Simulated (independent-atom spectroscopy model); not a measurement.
**Hf₅Pb: electron backscattering and penetration**

Material: Hf₅Pb, density 13.322 g/cm³ (from a DFT-relaxed cell). Monte Carlo simulation with 6000 electron tracks, free-atom Dirac elastic cross sections and the Joy-Luo stopping power; no straggling, secondaries or channelling.

Input settings:

```yaml
task: "sem"
elements: ["Hf", "Pb"]
counts: [5, 1]
density: 13.322   # g/cm^3
beam_energy: [2, 25, 30]   # keV
tilt: 30   # deg
```

Beam tilt 30° from the normal.

```
beam (keV)  backscatter coefficient  mean exit energy / beam energy  depth holding 99 % of tracks (nm)  median deposition depth (nm)  radius holding 90 % of exits (nm)
         2                     0.48                            0.73                                 31                           7.6                                 13
        25                     0.51                            0.79                               1000                           290                                540
        30                     0.53                            0.79                               1400                           380                                720
```

Run: 1.5 s of CPU time on 1 thread of Intel(R) Xeon(R) Processor @ 2.60GHz (shared host), peak memory 0.87 GiB.
